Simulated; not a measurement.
One crystal and one scan (energy against volume) at two levels, PBEsol (plane waves to 420 eV, PAW, scalar-relativistic) and PBE (plane waves to 420 eV, PAW, scalar-relativistic), each from its own relaxed cell and on its own mesh. The cell shown is that of PBEsol.

hypothetical Au (diamond)

```xyz
2
Lattice="0.0000 3.0125 3.0125 3.0125 0.0000 3.0125 3.0125 3.0125 0.0000" Properties=species:S:1:pos:R:3 pbc="T T T"
Au     4.5188     4.5188     4.5188
Au     3.0125     3.0125     3.0125
```

E(V) scan at fixed shape, V₀ the volume above. Symmetry pins the atoms to their sites.

E stands for the smeared free energy. Au was placed on the diamond prototype; in this space group it isn't among the measured cells at hand, so it is a hypothetical phase, unless it forms under other conditions; the measured ambient cells at hand have space group No. 225. Au was relaxed with its symmetry unable to fall. Spin-orbit coupling is left out, though Au is heavy. Percentages come from the unrounded values. Both scans cover V/V₀ from 0.840 to 1.160.

Results of PBEsol:

| Quantity | Result |
|---|---|
| Lattice constant a (Å) | 6.025 |
| Pressure at the smallest volume (GPa) | 19.7 |
| Energy cost of the largest compression (meV/atom) | 223 |
| Energy cost of the largest expansion (meV/atom) | 107 |
| Bulk modulus B₀ (third-order Birch-Murnaghan fit) (GPa) | 68.7 |
| Pressure derivative B₀′ (fit) | 5.7 |
| Pressure for 5 % compression (fit) (GPa) | 4.1 |

Q: Estimate the PBE values.

A: 
```
quantity                                                   PBE     PBEsol − PBE
-------------------------------------------------------  -----  ---------------
Lattice constant a (Å)                                   6.162  -0.137 (-2.2 %)
Pressure at the smallest volume (GPa)                     15.3     +4.4 (+28 %)
Energy cost of the largest compression (meV/atom)          184      +39 (+21 %)
Energy cost of the largest expansion (meV/atom)             87      +20 (+23 %)
Bulk modulus B₀ (third-order Birch-Murnaghan fit) (GPa)   52.8    +15.9 (+30 %)
Pressure derivative B₀′ (fit)                              5.9      -0.2 (-3 %)
Pressure for 5 % compression (fit) (GPa)                   3.1     +1.0 (+30 %)
```

PBEsol gives the higher value for: pressure at the smallest volume; energy cost of the largest compression; energy cost of the largest expansion; bulk modulus B₀; pressure for 5 % compression. PBEsol gives the lower value for: lattice constant a; pressure derivative B₀′ (slightly).

(Under strain, the slope of the energy per volume gives the stress and its curvature an elastic modulus.)
